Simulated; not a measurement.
# ZrTiB4 and its competing phases

Level of theory: DFT PBE, scalar-relativistic, plane waves, PAW. All cells share a 420 eV cutoff and Γ-centred k meshes spaced at most about 0.3 Å⁻¹ (about 0.25 or finer for metals, 2π included). No spin polarisation.

Formation energies are uncorrected and refer to the elements' standard structures at the same level.

All energies are static (0 K, no zero-point motion).

The competitors are the elements and 12 reference phases of this chemical system (from databases or known types, among them Ti2B, Ti3B, Ti3B4, TiB, TiB2, ZrB, ZrB12, ZrB2), relaxed at the same level; other known phases may be missing.

The candidate was reached from: random cell.

```
Zr Ti B
1.0
     3.14048    0.00000    0.00000
    -1.57024    2.71974    0.00000
     0.00000    0.00000    7.62339
Zr Ti B
1 1 4
Cartesian
  0.0000 1.8132 3.4319
  1.5702 0.9066 0.7009
  0.0000 0.0000 5.1150
  0.0000 0.0000 1.9381
  1.5702 0.9066 5.6469
  0.0000 0.0000 6.7107
```

Problem. Is it stable, and against what?

Solution. Not stable. Its formation energy is -0.125 eV/atom. The lowest competing mixture at this composition is this:

```tsv
phase	space group	source	share of atoms	ΔE_f (eV/atom)
TiB2	P6/mmm (No. 191)	COD	0.5000	-1.067
ZrB2	P6/mmm (No. 191)	Materials Project	0.5000	-1.019
```

The mixture lies at -1.043 eV/atom, and the candidate lies 0.92 eV/atom above it. The candidate matches no cell in the subsets of the Crystallography Open Database and the Materials Project at hand. A phase this far over the hull is unlikely to be made. It holds B–B nets (shortest 1.60 Å).
